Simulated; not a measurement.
ZrCl4:
```
CELL_PARAMETERS angstrom
      6.14400     0.00000     0.00000
      0.00000     7.14678     0.00000
     -1.99563     0.00000     5.73803
ATOMIC_POSITIONS crystal
  Zr 0.00000 0.83105 0.75000
  Zr 0.00000 0.16895 0.25000
  Cl 0.73711 0.37300 0.00952
  Cl 0.26289 0.62700 0.99048
  Cl 0.26289 0.37300 0.49048
  Cl 0.73711 0.62700 0.50952
  Cl 0.23461 0.88939 0.49596
  Cl 0.76539 0.11061 0.50404
  Cl 0.76539 0.88939 0.00404
  Cl 0.23461 0.11061 0.99596
```

Relaxed with LDA. Special points in fractions of this cell's reciprocal vectors: Γ (0.000, 0.000, 0.000); Z (0.000, 0.500, 0.000); D (0.000, 0.500, 0.500); B (0.000, 0.000, 0.500); A (-0.500, 0.000, 0.500); E (-0.500, 0.500, 0.500); C2 (-0.500, 0.500, 0.000); Y2 (-0.500, 0.000, 0.000).

Question: List the band energies nearest the valence-band maximum at these points for LDA in a plane-wave PAW code.

Answer: In eV from the valence-band maximum; about four levels below and three above (degenerate sets whole), none deeper than 8.9 eV; points with the same levels are listed once.

```tsv
k	below	above
Γ	-0.32 -0.27 -0.05 0.00	3.39 3.58 3.82
Z	-0.44 -0.42 -0.31 -0.29	3.51 3.75 3.79
D	-0.54 -0.54 -0.36 -0.36	3.59 3.59 3.89 3.89
B	-0.39 -0.39 -0.18 -0.18	3.48 3.48 3.84 3.84
A	-0.61 -0.61 -0.04 -0.04	3.36 3.36 3.73 3.73
E	-0.34 -0.34 -0.21 -0.21	3.53 3.53 3.75 3.75
C2	-0.54 -0.50 -0.39 -0.25	3.44 3.75 3.77
Y2	-0.38 -0.37 -0.36 -0.32	3.63 3.64 3.68
```

Space group P2/c. The workflow started from a Materials Project entry (that database holds measured and hypothetical structures alike); the Crystallography Open Database files this formula in space group No. 13, but the cells were not matched. Its standing as an ambient phase is unchecked. The cell was relaxed with LDA under the symmetry of its start; its stability against distortions is not shown here. The run is not spin-polarised. A crystal of weakly bound chains computed without a dispersion correction: the cell and the soft elastic constants depend strongly on that. Scalar-relativistic: spin–orbit coupling is off unless named, which matters more the heavier the elements.

Potentials: the earlier of the program's two PAW sets. The files were generated under PBE; for other functionals the program regenerates the frozen cores, and for LDA and PBEsol the local potential too.
